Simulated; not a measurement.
A starting guess for Ge$_{2}$W:

```
CELL_PARAMETERS angstrom
      0.00000     3.15692     3.15692
      3.15692     0.00000     3.15692
      3.15692     3.15692     0.00000
ATOMIC_POSITIONS crystal
  W  0.00000 0.00000 0.00000
  Ge 0.25000 0.25000 0.25000
  Ge 0.75000 0.75000 0.75000
```

Problem. What pressure does DFT-PBE with PAW potentials find here?

Solution. -8.9 GPa.

Problem. Cell and atoms are relaxed under the start's symmetry. What changes?

Solution. The volume shrinks by 8.5 % and the energy changes by -54 meV/atom; space group Fm-3m. Structure at the end of this first relaxation, on a coarse k-mesh:
```
CELL_PARAMETERS angstrom
      0.00000     3.06487     3.06487
      3.06487     0.00000     3.06487
      3.06487     3.06487     0.00000
ATOMIC_POSITIONS crystal
  W  0.00000 0.00000 0.00000
  Ge 0.25000 0.25000 0.25000
  Ge 0.75000 0.75000 0.75000
```

A made-up cell: these elements were put on the sites of a structure type; neither database checked (COD, Materials Project) lists it. COD files the formula under space group No. 139, so this cell is another polymorph or a model. Whether it is the stable phase at ambient conditions was not checked. The PBE relaxation kept the symmetry of its start; its stability against distortions is not shown here. The run is not spin-polarised. Spin–orbit coupling is left out wherever it is not named.

Potentials: the later of the program's two PAW sets.
